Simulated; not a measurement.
Relaxed-ion elastic tensor of TiAl in space group P-6m2 (No. 187; Ti on 1a, Al on 1d) in GPa (Voigt order), plane-wave PAW PBEsol; density 3.83 g/cm³, 16.23 Å³ per atom.

```
 142   106  68.9   0.0   0.0   0.0
 106   142  68.9   0.0   0.0   0.0
68.9  68.9   239   0.0   0.0   0.0
 0.0   0.0   0.0  75.0   0.0   0.0
 0.0   0.0   0.0   0.0  75.0   0.0
 0.0   0.0   0.0   0.0   0.0  17.9
```

Task: Is the crystal mechanically stable?

Result: Yes: the smallest eigenvalue of C is 17.9 GPa.

Task: Work out the Voigt, Reuss and Hill averages.

Result: K_V = 112, K_R = 111, K_H = 112; G_V = 52.2, G_R = 32.9, G_H = 42.5 GPa.

Task: Give Young's modulus, Poisson's ratio, Pugh's ratio and the universal anisotropy index.

Result: E = 9KG/(3K + G) = 113 GPa; ν = 0.33; K/G = 2.62 (ductile by the Pugh limit of 1.75); A_U = 5G_V/G_R + K_V/K_R − 6 = 2.95.

Task: Estimate the sound speeds and the Debye temperature.

Result: v_l = √((K + 4G/3)/ρ) = 6630 m/s, v_t = √(G/ρ) = 3330 m/s, mean 3740 m/s; Θ = (h/k)(3n/4πV)^(1/3) v_m = 440 K.

Task: How much does each axis shrink under pressure?

Result: Linear compressibilities β_i = Σ_j S_ij (j = 1 to 3): x 3.4, y 3.4, z 2.2 per TPa.

The first step of the workflow began from a Materials Project structure, measured or hypothetical; the Crystallography Open Database copy checked does not list it. With Ti and Al taken as one species the cell has the higher symmetry P6_3/mmc, so it may be an ordered model of a mixed-site phase. It is not the phase usual at ambient conditions (space group No. 123). The cell was relaxed with PBEsol under the symmetry of its start; its stability against distortions is not shown here. The run is not spin-polarised. As this level gives no gap, shear constants depend on the k-mesh and smearing (Fermi–Dirac, 0.1 eV here).

Potentials: the earlier of the program's two PAW sets. The files were generated under PBE; for other functionals the program regenerates the frozen cores, and for LDA and PBEsol the local potential too.
